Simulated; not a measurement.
Question: SiRu (CsCl type, Pm-3m) is relaxed with LDA (plane waves, PAW). What lattice parameters of the conventional cell result?

Answer: a = 2.893 Å.

Question: Is it a metal or does it have a gap at this level?

Answer: No gap at this level.

The first step of the workflow began from a Materials Project structure, measured or hypothetical; the Crystallography Open Database copy checked does not list it. Its standing as an ambient phase is unchecked. The cell was relaxed with LDA under the symmetry of its start; its stability against distortions is not shown here. No spin polarisation was allowed. Spin–orbit coupling is left out wherever it is not named.

Potentials: the later of the program's two PAW sets.
